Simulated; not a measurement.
One stationary structure of InAs. These are r2SCAN (plane waves to 500 eV, PAW, scalar-relativistic) values and carry that method's errors.

```xyz
2
Lattice="0.0000 2.8422 2.8422 2.8422 0.0000 2.8422 2.8422 2.8422 0.0000" Properties=species:S:1:pos:R:3 pbc="T T T"
In     2.8422     2.8422     2.8422
As     0.0000     0.0000     0.0000
```

### Question
Determine the symmetry and give the standard cell with its independent sites.

### Answer
Space group Fm-3m (No. 225); a = b = c = 5.6844 Å, α = β = γ = 90.00°

| atom | site | symmetry | x | y | z |
|---|---|---|---|---|---|
| In | 4b | m-3m | 0.5000 | 0.5000 | 0.5000 |
| As | 4a | m-3m | 0.0000 | 0.0000 | 0.0000 |

This is the rock salt type.

### Question
Give the shortest distances between elements (the closest pairs, up to four, under 3.6 Å).

### Answer
As–In 2.84 Å.

The volume per atom comes out as 22.96 Å³ and the density is 6.86 g/cm³. The band gap comes out as no gap (metallic) and the density of states at the Fermi level is about 0.56 states/eV/atom (0.05 eV Fermi–Dirac broadening, 14×14×14 k-mesh).

No spin polarisation in the result.

The run could not lose the symmetry of its start.

The relaxed structure has the type that InAs is known to take under pressure; here it was relaxed at zero pressure, from a generated start.
